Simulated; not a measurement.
Input:

Input:
```yaml
crystal:
  lattice:
    - [2.7179610578, 0.0, 0.0]
    - [-1.3589805289, 2.3538233226, 0.0]
    - [0.0, 0.0, 4.2993062477]
  atoms:
    - { symbol: Ru, position: [0.0, 0.0, 0.0] }
    - { symbol: Os, position: [0.3333333333, 0.6666666667, 0.5] }
kpoints:
  mp_grid: { grid: [17, 17, 10] }
  band_path:
    path:
      - [[0.0, 0.0, 0.0], [0.5, 0.0, 0.0], [0.3333333333, 0.3333333333, 0.0], [0.0, 0.0, 0.0], [0.0, 0.0, 0.5], [0.5, 0.0, 0.5], [0.3333333333, 0.3333333333, 0.5], [0.0, 0.0, 0.5]]  # Γ-M-K-Γ-A-L-H-A
      - [[0.5, 0.0, 0.5], [0.5, 0.0, 0.0]]  # L-M
      - [[0.3333333333, 0.3333333333, 0.5], [0.3333333333, 0.3333333333, 0.0]]  # H-K
    npoints: 12
hamiltonian:
  xc: r2scan
  pseudopotentials: { kind: paw }
scf:
  n_extra_bands: 8
  convergence: { dr2_threshold: 0.0000000001 }
  occupations: { method: gaussian, width: 0.1 }
checkpoint: { write: metal.run }
output:
  forces: true
  stress: true
  eigenvalues: true
  cutoff_correction: 700 eV
  dos:
    e_range: [-15.0, 12.0]
    de: 0.05
    nscf_kmesh: { grid: [26, 26, 15] }
    projected: { site_lists: { cell: [Os, Ru] } }
```

Output (shortened):

```
Pseudopotential: Ru, paw, valence charge 16
Pseudopotential: Os, paw, valence charge 16
Functional definition: r2SCAN
Crystal: 2 atoms, lattice volume = 27.505 Å³
Basis set: ecut = 500 eV, 687 PW (Γ), exchange–correlation on 80×80×128 points (64 copies of the dense FFT grid, shifted against one another)
Bands: 24, of which v1, the nominal top of the filled ones, is band 16 counted from 1 (15 counted from 0)
Symmetry: 12 space group operations
Space group: P-6m2 (ITA 187), of the structure as read, at distance tolerance 3.0e-5 Å
k-points: 198 of 2890 (time reversal used)
SCF iter   1: F=—  HF=-17288.333105 eV  |F-HF|=—  |Δ(HF+E_count)|=         —  Δρ=2.12e-2  dr2=2.00e-1  dr2_τ=4.41e-2  ethr=1.77e-3  ⟨swp⟩=5.0  Hψ=20622  notcnv=0  defer=34
preconditioner: auto → none
SCF iter   2: F=—  HF=-17288.353105 eV  |F-HF|=—  |Δ(HF+E_count)|=   2.00e-2  Δρ=1.11e-2  dr2=5.58e-2  dr2_τ=2.06e-2  ethr=6.26e-4  ⟨swp⟩=2.0  Hψ=7254  notcnv=0  defer=607
SCF iter   3: F=—  HF=-17288.352323 eV  |F-HF|=—  |Δ(HF+E_count)|=   7.82e-4  Δρ=4.54e-3  dr2=1.79e-3  dr2_τ=3.01e-4  ethr=1.74e-4  ⟨swp⟩=1.0  Hψ=4145  notcnv=0  defer=607
SCF iter   4: F=—  HF=-17288.355015 eV  |F-HF|=—  |Δ(HF+E_count)|=   2.69e-3  Δρ=9.71e-4  dr2=4.76e-4  dr2_τ=6.49e-5  ethr=5.60e-6  ⟨swp⟩=2.0  Hψ=7136  notcnv=0  defer=607
SCF iter   5: F=—  HF=-17288.355017 eV  |F-HF|=—  |Δ(HF+E_count)|=   1.93e-6  Δρ=3.02e-4  dr2=2.80e-5  dr2_τ=1.35e-6  ethr=1.49e-6  ⟨swp⟩=1.0  Hψ=4145  notcnv=0  defer=607
SCF iter   6: F=—  HF=-17288.355033 eV  |F-HF|=—  |Δ(HF+E_count)|=   1.64e-5  Δρ=6.57e-5  dr2=1.44e-6  dr2_τ=1.39e-7  ethr=8.76e-8  ⟨swp⟩=2.0  Hψ=5494  notcnv=0  defer=607
SCF iter   7: F=—  HF=-17288.355031 eV  |F-HF|=—  |Δ(HF+E_count)|=   2.65e-6  Δρ=2.58e-5  dr2=4.24e-7  dr2_τ=2.43e-8  ethr=4.49e-9  ⟨swp⟩=2.0  Hψ=5773  notcnv=0  defer=607
SCF iter   8: F=—  HF=-17288.355031 eV  |F-HF|=—  |Δ(HF+E_count)|=   8.31e-9  Δρ=4.72e-6  dr2=1.46e-9  dr2_τ=7.71e-10  ethr=1.33e-9  ⟨swp⟩=1.1  Hψ=4157  notcnv=0  defer=607
SCF iter  10: F=-17288.355031 eV  HF=-17288.355031 eV  |F-HF|=0.00e0  |Δ(HF+E_count)|=  6.91e-11  Δρ=1.91e-7  dr2=3.77e-12  dr2_τ=2.52e-12  ethr=1.00e-12  ⟨swp⟩=7.1  Hψ=21239  notcnv=0
SCF 1 converged in 10 iterations: F = -17288.355031 eV  dr2 = 3.77e-12
NSCF: frozen V_eff on 111 k-points
NSCF: frozen V_eff on 560 k-points
SCF converged after 10 iterations
Free energy (F): -17288.355031 eV
Harris-Foulkes:  -17288.355031 eV  (|F-HF|=0.00e0)
Internal energy: -17288.346593 eV  (E = F + TS)
E sigma→0 (E₀):  -17288.350812 eV
Entropy (-TS):   -0.008438 eV (-4.219 meV/atom)
Estimated correction to a cutoff of 700 eV: -0.004574 eV
Fermi energy:    24.718233 eV
--- Per-component energies (eV) ---
  E_band       = -148.943511
  E_kinetic    = 1077.023568
  E_local      = -2037.263119  (includes V_loc(G=0)·N_el)
  E_nonlocal   = 341.344875
  E_hartree    = 729.429281
  E_xc         = -437.325809
  E_vxc        = -581.296559  (∫ρ·V_xc dr)
  E_paw        = -12517.754232  (= ΣΔE_a)
  E_vpaw       = -444.757253  (= ΣTr[D̂ρ^β])
  E_aug_tail   = -0.000051  (compensation charges beyond the density's cutoff)
  E_vtau       = 37.146440  (kinetic-family band-sum trace: ∫τ·v_τ [+ j·A + Jᵃ·Aᵃ] dr)
  E_ewald      = -4443.105139
  E_core_change = -0.695968  (= ΣΔE_core)
  E_smearing   = -0.008438  (= −TS)
  E_closure    = 0.000000  (closes the sum)
  Σ components = -17288.355031   (vs F -17288.355031, Δ=0.00e0)
  [band-id]    e_kinetic+e_local+e_nonlocal+2·e_hartree+e_vxc+e_vpaw+e_augmentation_tail+e_vtau = -148.943536   (vs E_band -148.943511, Δ=-2.56e-5)
--- Forces (eV/Å), atoms counted from 1 ---
  atom   1  Ru     0.00000000     0.00000000     0.00000000
  atom   2  Os     0.00000000     0.00000000     0.00000000
  max |Σ_I F_I| component: 3.70e-17 eV/Å
--- Stress (GPa, compression-positive) ---
        0.001990       0.000000       0.000000
        0.000000       0.001990       0.000000
        0.000000       0.000000       0.003606
  P = ⅓ Tr σ = 0.0025 GPa (0.025 kbar)
--- Band table (eV; the first three rows and the last of 198) ---
  k-point 0: bands = ["-63.8450", "-50.6309", "-22.7994", "-22.2195", "-22.2195", "-19.7637", "-19.3939", "-19.3939", "14.4785", "17.5740", "21.7264", "21.7264", "21.9670", "22.5320", "22.5320", "23.1197", "23.1197", "25.3285", "26.2155", "26.2155", …
  k-point 1: bands = ["-63.8450", "-50.6310", "-22.7884", "-22.2193", "-22.2193", "-19.7782", "-19.3942", "-19.3942", "14.5886", "17.6189", "21.6468", "21.6468", "21.8995", "22.4561", "22.4561", "23.3012", "23.3012", "24.9250", "26.2272", "26.2272", …
  k-point 2: bands = ["-63.8449", "-50.6314", "-22.7590", "-22.2186", "-22.2186", "-19.8165", "-19.3951", "-19.3951", "14.9000", "17.7438", "21.5054", "21.5054", "21.7177", "22.2594", "22.2594", "23.7370", "23.7370", "23.9560", "26.2256", "26.2256", …
  k-point 197: bands = ["-63.7647", "-50.5086", "-22.8870", "-22.7687", "-22.5898", "-19.9493", "-19.8502", "-19.7358", "19.0493", "19.1115", "19.9525", "20.0643", "21.2384", "21.6374", "23.2934", "23.4248", "26.0510", "26.3993", "32.7333", "33.4168", …
```

Cost: roughly 40 core-seconds on shared cores.

The workflow started from a Materials Project entry (that database holds measured and hypothetical structures alike); the Crystallography Open Database copy checked does not list it. With Ru and Os taken as one species the cell has the higher symmetry P6_3/mmc, so it may be an ordered model of a mixed-site phase. Whether it is the stable phase at ambient conditions was not checked. Symmetry was held in the r²SCAN relaxation; its stability against distortions is not shown here. No spin polarisation was allowed. Scalar-relativistic: spin–orbit coupling is off unless named, which matters more the heavier the elements.

Potentials: the later of the program's two PAW sets.

The program is a plane-wave DFT code.
